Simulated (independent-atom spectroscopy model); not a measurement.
**KFeS₂O₈: microprobe k-ratios**

Material: KFeS₂O₈, density 2.892 g/cm³ (from a cell in the Crystallography Open Database). k-ratios are calculated against notional pure-element standards by Monte Carlo with 8000 tracks; absorption is included, secondary fluorescence is not, and H to Be give no line. Absorption of lines under 1 keV comes from tables that are poor there, so their k-ratios are uncertain by tens of per cent; lines near an edge of the matrix are ill-defined too.

Input settings:

```yaml
task: "epma"
elements: ["K", "Fe", "S", "O"]
counts: [1, 1, 2, 8]
density: 2.892   # g/cm^3
beam_energy: 20.0   # keV
take_off_angle: 40   # deg
```

Beam 20 keV at normal incidence, take-off angle 40°.

| line | mass share (%) | k-ratio | k / mass fraction | escaping fraction | mean depth (nm) |
| --- | --- | --- | --- | --- | --- |
| K Kα | 13.6 | 0.116 | 0.85 | 0.84 | 970 |
| Fe Kα | 19.5 | 0.168 | 0.86 | 0.96 | 830 |
| S Kα | 22.3 | 0.193 | 0.86 | 0.79 | 1000 |
| O Kα | 44.6 | 0.129 | 0.29 | 0.14 | 1100 |

Run: 0.78 s of CPU time on 1 thread of Intel(R) Xeon(R) Processor @ 2.60GHz (shared host), peak memory 0.87 GiB. The time includes the standards where they had not yet been cached.
